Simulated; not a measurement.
An input:

Input:
```yaml
crystal:
  lattice:
    - [0.0, 3.037293, 3.037293]
    - [3.037293, 0.0, 3.037293]
    - [3.037293, 3.037293, 0.0]
  atoms:
    - { symbol: As, position: [0.75, 0.75, 0.75] }
    - { symbol: In, position: [0.0, 0.0, 0.0] }
kpoints:
  mp_grid: { grid: [7, 7, 7] }
basis: { xc_grid: 2 }
hamiltonian:
  xc: pbesol
  pseudopotentials: { kind: paw }
scf:
  occupations: { method: gaussian, width: 0.05 }
relax:
  f_tol: 0.02
  max_steps: 150
  cell: {}
output: { eigenvalues: true }
```

**Question.** How many symmetry operations and irreducible k-points will the run report?

**Answer.** 24 operations, 20 of 343 k-points.

**Question.** With a cutoff of 420 eV, how many plane waves at Γ?

**Answer.** 1067.

It took roughly 10 core-seconds on shared server cores.

Space group F-43m (zinc blende). The cell was relaxed with PBEsol under the symmetry of its start.

Potentials: the later of the program's two PAW sets.

The program is a plane-wave DFT code.
